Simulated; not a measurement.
Ta2Se:
```xyz
6
Lattice="3.3893 0.0000 0.0000 0.0000 3.3893 0.0000 0.0000 0.0000 10.6803" Properties=species:S:1:pos:R:3 pbc="T T T"
Ta     1.6947     0.0000     8.2880
Ta     0.0000     1.6947     2.3924
Se     1.6947     0.0000     3.6371
Se     0.0000     1.6947     7.0432
Ta     1.6947     0.0000     0.7630
Ta     0.0000     1.6947     9.9173
```

Relaxed with PBE. Special points in fractions of this cell's reciprocal vectors: Γ (0.000, 0.000, 0.000); X (0.000, 0.500, 0.000); M (0.500, 0.500, 0.000); Z (0.000, 0.000, 0.500); R (0.000, 0.500, 0.500); A (0.500, 0.500, 0.500).

Question: List the band energies nearest the Fermi level at these points for PBE in a plane-wave PAW code.

Answer: In eV from the Fermi level; about four levels below and three above (degenerate sets whole), none deeper than 8.9 eV; points with the same levels are listed once.

```
k                    below                above
-  -----------------------  -------------------
Γ  -2.66 -2.66 -1.09 -0.16  0.20 0.20 0.37 0.37
X  -1.42 -1.42 -1.18 -1.18  0.62 0.62 1.33 1.33
M  -1.84 -1.84 -0.45 -0.45  1.26 1.26 2.68 2.68
Z  -2.68 -2.68 -1.08 -0.16  0.20 0.20 0.37 0.37
R  -1.42 -1.42 -1.12 -1.12  0.71 0.71 1.38 1.38
A  -1.84 -1.84 -0.44 -0.44  1.00 1.00 2.82 2.82
```

Space group P4/nmm. The workflow started from an entry of the Crystallography Open Database (COD). Its standing as an ambient phase is unchecked. The PBE relaxation kept the symmetry of its start; its stability against distortions is not shown here. The run is not spin-polarised. A crystal of weakly bound layers computed without a dispersion correction: the cell and the soft elastic constants depend strongly on that. Scalar-relativistic: spin–orbit coupling is off unless named, which matters more the heavier the elements.

Potentials: the later of the program's two PAW sets.
